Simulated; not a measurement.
The relaxed structure here is a generated cell of Ti2C: the first start was made by placing the elements on the sites of a structure type, and the end was not matched to a known phase here, so it may be hypothetical.

A relaxed structure of Ti$_{2}$C. Space group Fm-3m (No. 225), AFLOW prototype AB2_cF12_225_a_c (C1, as in CaF2). These are PBE (plane waves to 420 eV, PAW, scalar-relativistic) values and carry that method's errors.

```xyz
3
Lattice="0.0000 2.6353 2.6353 2.6353 0.0000 2.6353 2.6353 2.6353 0.0000" Properties=species:S:1:pos:R:3 pbc="T T T"
C      0.0000     0.0000     0.0000
Ti     1.3177     1.3177     1.3177
Ti     3.9530     3.9530     3.9530
```

```yaml
volume_per_atom: 12.20 Å³
density: 4.89 g/cm³
band_gap: no gap (metallic)
Density of states at the Fermi level: about 0.95 states/eV/atom (0.05 eV Fermi–Dirac broadening, 15×15×15 k-mesh)
shortest_distances: C–Ti 2.28 Å; Ti–Ti 2.64 Å
k-mesh: 15×15×15
```

Band energies at high-symmetry points (eV from the Fermi level; labels of this space group; no spin-orbit coupling), from −5 eV up to 1.1 eV:

| point | energies |
|---|---|
| Γ | -4.45 -4.45 -4.45 -1.73 -1.73 |
| X | -2.35 -2.35 -2.25 -0.87 -0.56 |
| U | -4.50 -3.22 -2.68 -2.06 -0.33 -0.06 |
| K | -4.50 -3.22 -2.68 -2.06 -0.33 -0.06 |
| L | -4.74 -3.33 -3.33 0.18 0.18 0.55 |
| W | -3.92 -3.92 -2.43 -2.14 -0.17 -0.17 |

No spin polarisation in the result.

The run could not lose the symmetry of its start; a randomly shaken copy of 6 atoms returns to this structure.

All atoms sit on sites fixed by symmetry, so only the cell could relax.
